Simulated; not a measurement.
# How much do the gradients of CsPb2Br5 depend on the method?

Cell: a computed structure from the Materials Project (it need not be an observed phase), taken as it stands.

Space group I4/mcm (No. 140); a = 8.5372, c = 15.5859 Å.

| site | Wyckoff | site symmetry | x | y | z |
| --- | --- | --- | --- | --- | --- |
| Cs | 4a | 422 | 0.0000 | 0.0000 | 0.7500 |
| Pb | 8h | m.2m | 0.3326 | 0.1674 | 0.5000 |
| Br7 | 4c | 4/m.. | 0.0000 | 0.0000 | 0.5000 |
| Br9 | 16l | ..m | 0.1538 | 0.3462 | 0.3736 |

One atom of each set is listed; the run and its k-mesh use a cell of 16 atoms with edges of 9.86, 9.86, 9.86 Å.

First run. All values are calculated (DFT, PBE, plane waves and PAW, scalar-relativistic, 420 eV cutoff, Γ-centred 5×5×5 k-points, Fermi–Dirac smearing 0.02 eV), not measured.

| site | V_zz (10²¹ V/m²) | η |
| --- | --- | --- |
| Cs | -0.38 | 0.00 |
| Pb | 15.78 | 0.69 |
| Br7 | -18.32 | 0.00 |
| Br9 | 9.64 | 0.49 |

Second run. The same atoms and settings, except that the functional is r2SCAN and the cutoff is 500 eV.

(1) Given the first result, estimate the second.

## Answers

(1) 

```tsv
site	V_zz	η	change of V_zz
Cs	-0.082	0.00	+0.29
Pb	16.41	0.69	+0.63
Br7	-17.11	0.00	+1.21
Br9	9.68	0.46	+0.04
```

The largest change of V_zz is on Br7, from -18.32 to -17.11. In per cent, |V_zz| changes by +4 on Pb, -7 to 0 on Br (all sites that start above 0.5).

Spin–orbit coupling is left out, which by the program's warning shifts gradients at and beside heavy atoms such as Pb by some per cent, and by up to a factor of two.

Cost: of two timed runs behind this (inputs of 16 atoms), the shorter took 2 min of wall time and the longer 3.4 min, on one thread of Arm Neoverse V1. Launch command: `dft run input.yaml --threads 1 --pin off --max-ram 2560MiB --backend cpu --events-out ev --progress --plain --runs-dir out`. The hosts were shared, and the program was a development build.
